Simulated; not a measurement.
Starting cell, Cu3Au (Cu3Au type):

```
CELL_PARAMETERS angstrom
      7.46954     0.00000     0.00000
      3.73477     3.73477     0.00000
      0.00000     0.00000     3.73477
ATOMIC_POSITIONS crystal
  Cu 0.75000 0.50000 0.50000
  Cu 0.25000 0.50000 0.50000
  Cu 0.00000 0.50000 0.00000
  Cu 0.50000 0.50000 0.00000
  Cu 0.25000 0.00000 0.50000
  Cu 0.75000 0.00000 0.50000
  Au 0.00000 0.00000 0.00000
  Au 0.50000 0.00000 0.00000
```

A phonon eigenvector at M = (0.5, 0.5, 0.0) is frozen into this cell: atom i moves by Q times the vector below, so Q is the largest atomic displacement, in Å. The cell is held. (q is in reciprocal vectors of the primitive cell; the cell shown is doubled to hold the pattern.)

```tsv
atom	x	y	z
Cu1	0.000	-1.000	0.000
Cu2	0.000	1.000	0.000
Cu5	-1.000	0.000	0.000
Cu6	1.000	0.000	0.000
```

Atoms not listed stay in place.

Method: r2SCAN (plane waves to 500 eV, PAW, scalar-relativistic). k mesh 13×13×13 (Γ-centred), Fermi-Dirac smearing 0.05 eV. E stands for the smeared free energy. Stress and pressure are positive under compression. With partly filled bands, energies and forces of such displacements shift with the k mesh and the smearing. Cu3Au is run without spin polarisation. Cu3Au was relaxed with its symmetry unable to fall. Spin-orbit coupling is left out, though Au is heavy. The zero of ΔE is the undisplaced structure.

```json
[
 {"Q (Å)": "-0.100", "ΔE (meV/cell)": "206", "P (GPa)": "1.3"},
 {"Q (Å)": "-0.083", "ΔE (meV/cell)": "…", "P (GPa)": "0.9"},
 {"Q (Å)": "-0.067", "ΔE (meV/cell)": "…", "P (GPa)": "0.6"},
 {"Q (Å)": "-0.050", "ΔE (meV/cell)": "…", "P (GPa)": "0.3"},
 {"Q (Å)": "-0.033", "ΔE (meV/cell)": "22", "P (GPa)": "0.1"},
 {"Q (Å)": "-0.017", "ΔE (meV/cell)": "6", "P (GPa)": "0.0"},
 {"Q (Å)": "0.000", "ΔE (meV/cell)": "0", "P (GPa)": "0.0"},
 {"Q (Å)": "0.017", "ΔE (meV/cell)": "6", "P (GPa)": "0.0"},
 {"Q (Å)": "0.033", "ΔE (meV/cell)": "22", "P (GPa)": "0.1"},
 {"Q (Å)": "0.050", "ΔE (meV/cell)": "…", "P (GPa)": "0.3"},
 {"Q (Å)": "0.067", "ΔE (meV/cell)": "…", "P (GPa)": "0.6"},
 {"Q (Å)": "0.083", "ΔE (meV/cell)": "…", "P (GPa)": "0.9"},
 {"Q (Å)": "0.100", "ΔE (meV/cell)": "206", "P (GPa)": "1.3"}
]
```

Some entries are withheld; supply them.


- -0.083, ΔE (meV/cell): 142
- -0.067, ΔE (meV/cell): 91
- -0.050, ΔE (meV/cell): 51
- 0.050, ΔE (meV/cell): 51
- 0.067, ΔE (meV/cell): 91
- 0.083, ΔE (meV/cell): 142

(A displaced cell: forces are minus the slopes of the energy, force constants its curvatures, and phonons follow from these.)
